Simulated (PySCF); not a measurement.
A molecule has these computed properties:

- mean static polarisability (PBE0/def2-TZVPD, PySCF; gas phase, geometry B3LYP-D3(BJ)/def2-TZVP) = 40.9 bohr³
- highest occupied level (M06-2X/def2-TZVPD, PySCF; gas phase, geometry B3LYP-D3(BJ)/def2-TZVP) = -14.75 eV
- orbital gap (PBE/def2-TZVPD, PySCF; gas phase, geometry B3LYP-D3(BJ)/def2-TZVP) = 3.35 eV
- orbital gap (M06-2X/def2-TZVPD, PySCF; gas phase, geometry B3LYP-D3(BJ)/def2-TZVP) = 6.41 eV
- highest occupied level (PBE0/def2-TZVPD, PySCF; gas phase, geometry B3LYP-D3(BJ)/def2-TZVP) = -14.01 eV
- mean static polarisability (PBE/def2-TZVPD, PySCF; gas phase, geometry B3LYP-D3(BJ)/def2-TZVP) = 40.2 bohr³
- mean static polarisability (M06-2X/def2-TZVPD, PySCF; gas phase, geometry B3LYP-D3(BJ)/def2-TZVP) = 42.0 bohr³
- highest occupied level (PBE/def2-TZVPD, PySCF; gas phase, geometry B3LYP-D3(BJ)/def2-TZVP) = -13.30 eV
- highest occupied level (r2SCAN/def2-TZVPD, PySCF; gas phase, geometry B3LYP-D3(BJ)/def2-TZVP) = -13.33 eV

Which substance is it?
(A) CH3Cd+ (SMILES [CH3][Cd+])
(B) CdF2 (SMILES [F][Cd][F])
(C) C2H6Cd (SMILES [CH3][Cd][CH3])
(D) CdClF (SMILES [F][Cd][Cl])

A, CH3Cd+ (SMILES [CH3][Cd+]). The others differ: C2H6Cd (SMILES [CH3][Cd][CH3]) has highest occupied level -5.79 eV (PBE/def2-TZVPD, PySCF; gas phase, geometry B3LYP-D3(BJ)/def2-SVP) and mean static polarisability 65.4 bohr³ (PBE/def2-TZVPD, PySCF; gas phase, geometry B3LYP-D3(BJ)/def2-SVP); CdClF (SMILES [F][Cd][Cl]) has highest occupied level -7.80 eV (PBE/def2-TZVPD, PySCF) and orbital gap 4.40 eV (PBE/def2-TZVPD, PySCF); CdF2 (SMILES [F][Cd][F]) has mean static polarisability 24.1 bohr³ (M06-2X/def2-TZVPD, PySCF; gas phase, geometry PBE0-D3(BJ)/def2-TZVP) and orbital gap 10.46 eV (M06-2X/def2-TZVPD, PySCF; gas phase, geometry PBE0-D3(BJ)/def2-TZVP).
